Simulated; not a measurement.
MnP4Si2:
```
CELL_PARAMETERS angstrom
      3.51755     0.00000     0.00000
     -1.75877     3.04628     0.00000
      0.00000     0.00000    44.00000
ATOMIC_POSITIONS crystal
  P  0.33333 0.66667 0.39877
  Si 0.66667 0.33333 0.42167
  P  0.66667 0.33333 0.47271
  Mn 0.00000 0.00000 0.50000
  P  0.33333 0.66667 0.52729
  Si 0.33333 0.66667 0.57833
  P  0.66667 0.33333 0.60123
```
The run is spin-polarised.
The layer is periodic in x and y and isolated along z.

Relaxed with PBE.

Problem. All from PBE in a plane-wave PAW code, unless another level is named. Give the net moment.

Solution. 0.34 μB per atom.

Space group P-3m1 (MA2Z4 (octahedral core, outer Z over the far inner Z)-type). The layer was typed in or built on a layer type; whether it exists free-standing was not checked. The PBE relaxation kept the symmetry of its start; whether a distortion lowers the energy is not shown. The final state is ferromagnetic, chosen from 3 collinear starts compared on coarse meshes (ties went to the first, and starts can fall back to one state), not a proven ground state.

Potentials: the later of the program's two PAW sets.
